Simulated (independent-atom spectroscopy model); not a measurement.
Calculated for a thin film: kinematic factor at the mean atomic weight, Rutherford cross section in the laboratory frame with L'Ecuyer screening, area = atoms × cross section. Energy loss, isotope splitting and nuclear resonances are left out, resolution is ideal, and atoms about as light as the ion give no peak. Conditions: 2 MeV ⁴He ions, scattering angle 165°.

Question: Which composition gives this spectrum?

| energy (keV) | relative intensity |
| --- | --- |
| 1111 | 4.3 |
| 1610 | 26.7 |
| 1801 | 100.0 |

In this model the signal per atom, relative to the largest, is 0.0426 for the peak at 1111, 0.267 for the peak at 1610, 1.00 for the peak at 1801.

A. SmAlGe
B. Sm₂AlGe₆
C. Sm₂Al₃Ge₄
D. SmAl₂Ge₂

Answer: A. Assignments: 1111 Al, 1610 Ge, 1801 Sm. Intensity over signal per atom gives Al 4.3/0.0426 ≈ 100, Ge 26.7/0.267 ≈ 100, Sm 100.0/1.00 ≈ 100, in the ratio 1 : 1 : 1.
